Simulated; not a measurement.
SnS₂ in space group Fd-3m (No. 227; Sn on 16c, S on 32e) at seven volumes, the unnamed program at the LDA level (PAW), atoms relaxed in a fixed cubic cell at each. One row is withheld.

```json
[
 {"V (Å³/atom)": "20.387", "P (GPa)": "5.13", "gap on the k-mesh (eV)": "0.62"},
 {"V (Å³/atom)": "21.059", "P (GPa)": "?", "gap on the k-mesh (eV)": "?"},
 {"V (Å³/atom)": "21.731", "P (GPa)": "1.49", "gap on the k-mesh (eV)": "0.84"},
 {"V (Å³/atom)": "22.404", "P (GPa)": "0.01", "gap on the k-mesh (eV)": "0.93"},
 {"V (Å³/atom)": "23.076", "P (GPa)": "-1.19", "gap on the k-mesh (eV)": "1.01"},
 {"V (Å³/atom)": "23.748", "P (GPa)": "-2.28", "gap on the k-mesh (eV)": "1.06"},
 {"V (Å³/atom)": "24.420", "P (GPa)": "-3.20", "gap on the k-mesh (eV)": "1.09"}
]
```

Fit the shown pressures and predict the withheld one.

Third-order Birch–Murnaghan: P = (3/2)B₀(x^(7/2) − x^(5/2))[1 + (3/4)(B′ − 4)(x − 1)] with x = (V₀/V)^(2/3). Least squares on the six rows gives V₀ = 22.421 Å³/atom, B₀ = 44.49 GPa, B′ = 4.05. At V = 21.059, x = 1.0427 and P = 3.17 GPa. The run itself gave 3.16 GPa.

Do the same for the gap.

A parabola in y = ln(V/V₀) gives E_g = 0.93 + (2.6)y + (-8)y² eV; at y = -0.0627 that is 0.74 eV. The run gave 0.74 eV.

The workflow started from a Materials Project entry (that database holds measured and hypothetical structures alike); the Crystallography Open Database copy checked does not list it. It is not the phase usual at ambient conditions (space group No. 164). Symmetry was held in the LDA relaxation; its stability against distortions is not shown here. Spin–orbit coupling is left out wherever it is not named.

Potentials: the later of the program's two PAW sets.
